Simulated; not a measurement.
Input:

Input:
```yaml
crystal:
  lattice:
    - [0.0, 1.9148291052, 1.9148291052]
    - [1.9148291052, 0.0, 1.9148291052]
    - [1.9148291052, 1.9148291052, 0.0]
  atoms:
    - { symbol: Ir, position: [0.0, 0.0, 0.0] }
kpoints:
  mp_grid: { grid: [18, 18, 18] }
basis: { xc_grid: 2 }
hamiltonian:
  xc: pbesol
  pseudopotentials: { paw: { folder: ./paw }, kind: paw }
scf:
  occupations: { method: gaussian, width: 0.1 }
relax:
  f_tol: 0.002
  max_steps: 60
  cell: { stress_tol: 0.015 }
output: { eigenvalues: true }
```

Output (shortened):

```
Pseudopotential: Ir, paw, valence charge 17
Functional definition: PBEsol
Crystal: 1 atoms, lattice volume = 14.042 Å³
Basis set: ecut = 420 eV, 283 PW (Γ), exchange–correlation on 40×40×40 points (8 copies of the dense FFT grid, shifted against one another)
Bands: 13, of which v1, the nominal top of the filled ones, is band 9 counted from 1 (8 counted from 0)
Symmetry: 48 space group operations
Space group: Fm-3m (ITA 225), of the structure as read, at distance tolerance 2.4e-5 Å
k-points: 195 of 5832
SCF iter   1: F=—  HF=-11800.553782 eV  |F-HF|=—  |Δ(HF+E_count)|=         —  Δρ=5.26e-2  dr2=2.90e-1  ethr=3.10e-3  ⟨swp⟩=5.0  Hψ=13044  notcnv=0
preconditioner: auto → none
SCF iter   2: F=—  HF=-11800.451505 eV  |F-HF|=—  |Δ(HF+E_count)|=   1.02e-1  Δρ=1.63e-2  dr2=8.14e-3  ethr=1.71e-3  ⟨swp⟩=2.6  Hψ=5532  notcnv=0  defer=80
SCF iter   3: F=—  HF=-11800.448724 eV  |F-HF|=—  |Δ(HF+E_count)|=   2.78e-3  Δρ=7.47e-3  dr2=1.77e-3  ethr=4.79e-5  ⟨swp⟩=1.2  Hψ=2804  notcnv=0  defer=80
SCF iter   4: F=—  HF=-11800.448045 eV  |F-HF|=—  |Δ(HF+E_count)|=   6.79e-4  Δρ=2.03e-4  dr2=1.83e-6  ethr=1.04e-5  ⟨swp⟩=1.0  Hψ=2455  notcnv=0  defer=80
SCF iter   5: F=—  HF=-11800.448040 eV  |F-HF|=—  |Δ(HF+E_count)|=   5.07e-6  Δρ=3.48e-5  dr2=9.37e-8  ethr=5.88e-10  ⟨swp⟩=7.6  Hψ=12968  notcnv=0
SCF iter   6: F=-11800.448040 eV  HF=-11800.448040 eV  |F-HF|=3.64e-12  |Δ(HF+E_count)|=   3.17e-8  Δρ=1.68e-6  dr2=1.27e-10  ethr=5.51e-10  ⟨swp⟩=2.8  Hψ=9152  notcnv=0
SCF 1 converged in 6 iterations: F = -11800.448040 eV  dr2 = 1.27e-10
relax step   1: F+E_penalty+E_count = -11800.44803985 eV  Δ(F+E_penalty+E_count) = +0.000e0 eV  max|allowed force component| = 0.000e0 eV/Å  Δτ_max = 0.0000 Å  P = +0.125 GPa  Ω = 14.042 Å³  (6 SCF iters, dr2 threshold 1.00e-7 eV, accepted)
Crystal: 1 atoms, lattice volume = 14.054 Å³
iter 1 solved again at ethr=4.37e-10 eV; its pass at ethr=3.10e-3 eV (dr2=7.43e-8 eV) is discarded
SCF iter   1: F=—  HF=-11800.448030 eV  |F-HF|=—  |Δ(HF+E_count)|=         —  Δρ=3.86e-5  dr2=1.32e-7  ethr=4.37e-10  ⟨swp⟩=3.2  Hψ=17790  notcnv=0
preconditioner: auto → none
SCF iter   2: F=-11800.448030 eV  HF=-11800.448030 eV  |F-HF|=7.73e-9  |Δ(HF+E_count)|=   1.98e-7  Δρ=1.48e-5  dr2=7.99e-9  ethr=2.28e-10  ⟨swp⟩=2.8  Hψ=8840  notcnv=0
SCF 2 converged in 2 iterations: F = -11800.448030 eV  dr2 = 7.99e-9
relax step   2: F+E_penalty+E_count = -11800.44803002 eV  Δ(F+E_penalty+E_count) = +9.832e-6 eV  max|allowed force component| = 0.000e0 eV/Å  Δτ_max = 0.0000 Å  P = -0.222 GPa  Ω = 14.054 Å³  energy of the carried Pulay correction = -6.021e-6 eV  (2 SCF …
Crystal: 1 atoms, lattice volume = 14.046 Å³
iter 1 solved again at ethr=9.58e-11 eV; its pass at ethr=3.10e-3 eV (dr2=1.63e-8 eV) is discarded
SCF iter   1: F=—  HF=-11800.448039 eV  |F-HF|=—  |Δ(HF+E_count)|=         —  Δρ=1.79e-5  dr2=4.36e-8  ethr=9.58e-11  ⟨swp⟩=3.0  Hψ=17913  notcnv=0
preconditioner: auto → none
SCF iter   2: F=—  HF=-11800.448039 eV  |F-HF|=—  |Δ(HF+E_count)|=   1.92e-7  Δρ=3.02e-6  dr2=4.47e-10  ethr=9.58e-11  ⟨swp⟩=2.0  Hψ=3915  notcnv=0
SCF iter   3: F=—  HF=-11800.448039 eV  |F-HF|=—  |Δ(HF+E_count)|=  3.64e-12  Δρ=1.35e-6  dr2=7.52e-11  ethr=2.63e-12  ⟨swp⟩=2.8  Hψ=4279  notcnv=0
SCF iter   4: F=-11800.448039 eV  HF=-11800.448039 eV  |F-HF|=7.28e-12  |Δ(HF+E_count)|=  2.55e-11  Δρ=8.40e-8  dr2=2.03e-13  ethr=1.00e-12  ⟨swp⟩=4.0  Hψ=10119  notcnv=0
SCF 3 converged in 4 iterations: F = -11800.448039 eV  dr2 = 2.03e-13
relax step   3: F+E_penalty+E_count = -11800.44803944 eV  Δ(F+E_penalty+E_count) = +4.081e-7 eV  max|allowed force component| = 0.000e0 eV/Å  Δτ_max = 0.0000 Å  P =  0.000 GPa  Ω = 14.046 Å³  energy of the carried Pulay correction = -2.166e-6 eV  (4 SCF iters, accepted)
Crystal: 1 atoms, lattice volume = 14.046 Å³
iter 1 solved again at ethr=1.00e-7 eV; its pass at ethr=3.10e-3 eV (dr2=1.70e-5 eV) is discarded
SCF iter   1: F=—  HF=-11800.448037 eV  |F-HF|=—  |Δ(HF+E_count)|=         —  Δρ=2.84e-7  dr2=5.88e-12  ethr=1.00e-7  ⟨swp⟩=3.0  Hψ=19862  notcnv=0
preconditioner: auto → none
SCF iter   2: F=—  HF=-11800.448039 eV  |F-HF|=—  |Δ(HF+E_count)|=   2.07e-6  Δρ=2.28e-7  dr2=6.58e-12  ethr=3.46e-14 (applied; sched 1.00e-12)  ⟨swp⟩=3.5  Hψ=6155  notcnv=0
SCF iter   3: F=—  HF=-11800.448039 eV  |F-HF|=—  |Δ(HF+E_count)|=    0.00e0  Δρ=1.05e-7  dr2=1.33e-12  ethr=3.87e-14 (applied; sched 1.00e-12)  ⟨swp⟩=2.0  Hψ=3409  notcnv=0
SCF iter   4: F=-11800.448039 eV  HF=-11800.448039 eV  |F-HF|=3.64e-12  |Δ(HF+E_count)|=  3.64e-12  Δρ=9.80e-9  dr2=2.31e-15  ethr=1.00e-12  ⟨swp⟩=4.0  Hψ=8158  notcnv=0
SCF 4 converged in 4 iterations: F = -11800.448039 eV  dr2 = 2.31e-15
relax step   4: F+E_penalty+E_count = -11800.44803944 eV  Δ(F+E_penalty+E_count) = +7.276e-12 eV  max|allowed force component| = 0.000e0 eV/Å  Δτ_max = 0.0000 Å  P =  0.000 GPa  Ω = 14.046 Å³  stress off target by 5.89e-5 GPa  SCF on the basis re-selected at …
basis re-selected at this cell: Δ(F+E_penalty+E_count) = +7.276e-12 eV, ΔP =  0.000 GPa vs the last step
SCF converged after 4 iterations
Stability not checked: this state was not tested for a lower state beside it, because too few of the mixer's solves of this state at the end of the SCF gave a …
Free energy (F): -11800.448039 eV
Harris-Foulkes:  -11800.448039 eV  (|F-HF|=3.64e-12)
Internal energy: -11800.443062 eV  (E = F + TS)
E sigma→0 (E₀):  -11800.445551 eV
Entropy (-TS):   -0.004977 eV (-4.977 meV/atom)
Fermi energy:    25.901816 eV
--- Per-component energies (eV) ---
  E_band       = -82.592160
  E_kinetic    = 540.476112
  E_local      = -1091.745925  (includes V_loc(G=0)·N_el)
  E_nonlocal   = 193.045253
  E_hartree    = 407.641955
  E_xc         = -229.367967
  E_vxc        = -256.821477  (∫ρ·V_xc dr)
  E_paw        = -9129.955734  (= ΣΔE_a)
  E_vpaw       = -282.830394  (= ΣTr[D̂ρ^β])
  E_aug_tail   = 0.000361  (compensation charges beyond the density's cutoff)
  E_ewald      = -2490.802466
  E_core_change = 0.265348  (= ΣΔE_core)
  E_smearing   = -0.004977  (= −TS)
  E_closure    = 0.000000  (closes the sum)
  Σ components = -11800.448039   (vs F -11800.448039, Δ=0.00e0)
  [band-id]    e_kinetic+e_local+e_nonlocal+2·e_hartree+e_vxc+e_vpaw+e_augmentation_tail = -82.592159   (vs E_band -82.592160, Δ=7.34e-8)
--- Forces (eV/Å), atoms counted from 1 ---
  atom   1  Ir     0.00000000     0.00000000     0.00000000
  max |Σ_I F_I| component: 0.0 eV/Å
--- Stress (GPa, compression-positive) ---
       -0.000059       0.000000       0.000000
        0.000000      -0.000059       0.000000
        0.000000       0.000000      -0.000059
  P = ⅓ Tr σ = -0.0001 GPa (-0.001 kbar)
--- Band table (eV; the first three rows and the last of 195) ---
  k-point 0: bands = ["-67.1165", "-23.4944", "-23.4944", "-23.4944", "14.5999", "21.9156", "21.9156", "21.9156", "24.6649", "24.6649", "39.4152", "44.9497", "44.9497"]
  k-point 1: bands = ["-67.1144", "-23.5199", "-23.4979", "-23.4979", "14.7395", "21.8396", "21.9763", "21.9763", "24.6242", "24.6242", "39.6582", "44.2959", "45.1825"]
  k-point 2: bands = ["-67.1085", "-23.5931", "-23.5079", "-23.5079", "15.1436", "21.6445", "22.1353", "22.1353", "24.5352", "24.5352", "40.3265", "42.9657", "45.8620"]
  k-point 194: bands = ["-67.0258", "-24.0721", "-23.9912", "-23.8036", "19.4293", "20.4009", "21.4708", "24.1330", "27.3833", "34.0486", "34.2276", "35.5083", "39.2059"]
--- Relaxed structure (3 steps of the walk, 2 accepted, 1 SCFs on fresh bases) ---
  F+E_penalty+E_count = -11800.44803944 eV   max|allowed force component| = 0.000e0 eV/Å   (the final SCF, on the basis selected at the relaxed cell)
  cell:  # Å, volume = 14.0462 Å³
    - [0.0, 1.9150346642526417, 1.9150346642526417]
    - [1.9150346642526417, 0.0, 1.9150346642526417]
    - [1.9150346642526417, 1.9150346642526417, 0.0]
  atoms:
    - { symbol: Ir, position: [0.0, 0.0, 0.0] }
```

Cost: roughly 5 core-seconds on shared cores.

The PBEsol relaxation kept the symmetry of its start. The run is not spin-polarised. Scalar-relativistic: spin–orbit coupling is off unless named, which matters more the heavier the elements.

Potentials: the earlier of the program's two PAW sets. The files were generated under PBE; for other functionals the program regenerates the frozen cores, and for LDA and PBEsol the local potential too.

The program is a plane-wave DFT code.
